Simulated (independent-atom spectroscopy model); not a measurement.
**BaGdCuS₃: microprobe k-ratios**

Material: BaGdCuS₃, density 5.292 g/cm³ (from a DFT-relaxed cell). Simulated microprobe data: single-scattering Monte Carlo (8000 tracks, Dirac elastic cross sections, Joy-Luo stopping), k-ratios against notional pure-element standards, absorption on the way out, no fluorescence or Coster-Kronig feeding. H to Be give no line.

Beam 25 keV at normal incidence, take-off angle 40°.

| line | mass share (%) | k-ratio | k / mass fraction | escaping fraction | mean depth (nm) |
| --- | --- | --- | --- | --- | --- |
| Ba Lα | 30.2 | 0.266 | 0.88 | 0.80 | 710 |
| Gd Lα | 34.6 | 0.295 | 0.85 | 0.84 | 670 |
| Cu Kα | 14.0 | 0.132 | 0.94 | 0.87 | 630 |
| S Kα | 21.2 | 0.128 | 0.60 | 0.44 | 780 |

Run: 1.2 s of CPU time on 1 thread of Intel(R) Xeon(R) Processor @ 2.60GHz (shared host), peak memory 0.87 GiB. The time includes the standards where they had not yet been cached.
